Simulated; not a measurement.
Ru (dhcp (α-La type)), relaxed with PBE (plane waves, PAW): a = b = 2.709 Å, c = 8.701 Å, α = β = 90.00°, γ = 120.00°.

| Property | Result |
|---|---|
| B₀ by P(V) fit (GPa) | 308 |

Question: The same phase is relaxed and computed with PBEsol in the same code. What are the cell and these values now?

Answer: a = b = 2.6788 Å, c = 8.6075 Å, α = β = 90.00°, γ = 120.00°.

* **B₀ by P(V) fit (GPa)**: 342

Not the usual ambient phase: Ru, dhcp (α-La type). All cells were relaxed under the symmetry of their starts (and spin orders); stability against distortions was not tested throughout. Rows with no word on spin ran without spin polarisation. Scalar-relativistic: spin–orbit coupling is off unless named, which matters more the heavier the elements.

Potentials: the earlier of the program's two PAW sets. The files were generated under PBE; for other functionals the program regenerates the frozen cores, and for LDA and PBEsol the local potential too.

The program is a plane-wave DFT code.
